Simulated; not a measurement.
Consider the following.

Relaxed MgSe (rock salt):

```yaml
crystal:
  lattice:
    - [0.00000, 5.47223, 5.47223]
    - [2.73611, 0.00000, 2.73611]
    - [2.73611, 2.73611, 0.00000]
  atoms:
    - { symbol: Se, position: [0.00000, 0.00000, 0.00000] }
    - { symbol: Se, position: [0.50000, 0.00000, 0.00000] }
    - { symbol: Mg, position: [0.25000, 0.50000, 0.50000] }
    - { symbol: Mg, position: [0.75000, 0.50000, 0.50000] }
```

In this cell atom 3 (Mg, nearest neighbour Se at 2.736 Å; its periodic images, 3.9 Å or more away, move with it) is moved by s along Cartesian z, unit vector (0.000, 0.000, 1.000); all other atoms and the cell stay fixed.

Level of theory: r2SCAN (plane waves to 500 eV, PAW, scalar-relativistic). k mesh 4×8×8 (Γ-centred), Fermi-Dirac smearing 0.05 eV. Energies are smeared free energies. MgSe was relaxed with its symmetry unable to fall. The zero of ΔE is the undisplaced structure.

The scan covers s from -0.270 to 0.270 Å in 11 points.

### Question
Is this a single well or a double well?

### Answer
A single well with its minimum at or next to zero displacement.

### Question
Is the energy the same for equal positive and negative displacements?

### Answer
Even: the same for both signs. With its periodic images moving along, the atom's site symmetry in this cell is -3m.

### Question
What force acts on the atom along the line at s = -0.270 Å?

### Answer
1.28 eV/Å.

### Question
What is the force constant k = d²E/ds² of this move at s = 0?

### Answer
3.80 eV/Å².

(For displaced atoms, the force is minus the slope of the energy, and its curvature is a force constant, which sets phonon frequencies.)
